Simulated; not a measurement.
CuF$_{2}$ in space group P2_1/c (No. 14; Cu on 2b, F on 4e) under volume change, DFT-PBE with PAW potentials, shape and atoms relaxed at each volume.

| V (Å³/atom) | E − E(relaxed) (meV/atom) | P (GPa) | gap on the k-mesh (eV) |
|---|---|---|---|
| 11.351 | 18.9 | 6.33 | 0.33 |
| 11.725 | 7.5 | 3.60 | 0.40 |
| 12.099 | 1.6 | 1.50 | 0.47 |
| 12.473 | 0.0 | 0.00 | 0.54 |
| 12.848 | 1.2 | -0.98 | 0.60 |
| 13.222 | 4.1 | -1.55 | 0.67 |
| 13.596 | 8.1 | -1.86 | 0.72 |

Question: What does a third-order Birch–Murnaghan fit give for V₀, B₀ and B′?

Answer: V₀ = 12.48 Å³/atom, B₀ = 39.5 GPa, B′ = 12.2.

Question: How does the gap respond to pressure near equilibrium?

Answer: dE_g/d ln V ≈ 2.2 eV, so dE_g/dP = −(dE_g/d ln V)/B₀ ≈ -56 meV/GPa (for the gap sampled on this mesh).

The first step of the workflow began from a Materials Project structure, measured or hypothetical; the Crystallography Open Database files this formula in space group No. 14, but the cells were not matched. Whether it is the stable phase at ambient conditions was not checked. The cell was relaxed with PBE under the symmetry of its start, as lowered by the spin order; of distortions, only those at the zone centre were tested. Spin order of the final state: antiferromagnetic, chosen from 5 collinear starts compared on coarse meshes (ties went to the first, and starts can fall back to one state), not a proven ground state. No Hubbard U is applied.

Potentials: the later of the program's two PAW sets.
